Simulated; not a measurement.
KCl (rock salt), relaxed and computed with several functionals (plane waves, PAW). Much of their spread follows the volume that each gives.

| functional | V (Å³/atom) | B₀ by P(V) fit (GPa) |
|---|---|---|
| LDA | 28.04 | 24.2 |
| HSE06 | 31.93 | 17.2 |
| r²SCAN | 31.15 | 19.1 |
| PBE | 32.49 | ? |

**Question.** Fit a straight line to ln B₀ against ln V and predict the withheld value.

**Answer.** Least squares on the 3 shown rows: ln B₀ = -2.52 × ln V + (11.592), with a scatter of 2 %. For PBE this gives 16.8. The run itself gave 16.3, slightly lower. Three points fix a line only loosely, and PBE's volume lies beyond their range, so so small a miss doesn't show that PBE departs from the trend.

All cells were relaxed under the symmetry of their starts (and spin orders); stability against distortions was not tested throughout.

Potentials: the later of the program's two PAW sets.

The program is a plane-wave DFT code.
